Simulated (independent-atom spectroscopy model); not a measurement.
## Cu₂Sb: ion backscattering

Material: Cu₂Sb, density 8.514 g/cm³ (from a cell in the Crystallography Open Database). Calculated for a thin film: kinematic factor at the mean atomic weight, Rutherford cross section in the laboratory frame with L'Ecuyer screening, area = atoms × cross section. Energy loss, isotope splitting and nuclear resonances are left out, resolution is ideal, and atoms about as light as the ion give no peak.

Conditions: 0.3 MeV ¹H ions, scattering angle 170°.

```
energy (keV)  assignment  relative intensity  kinematic factor  cross section (b/sr)
       281.7          Cu                65.7            0.9390                  12.1
       290.3          Sb               100.0            0.9677                  36.8
```
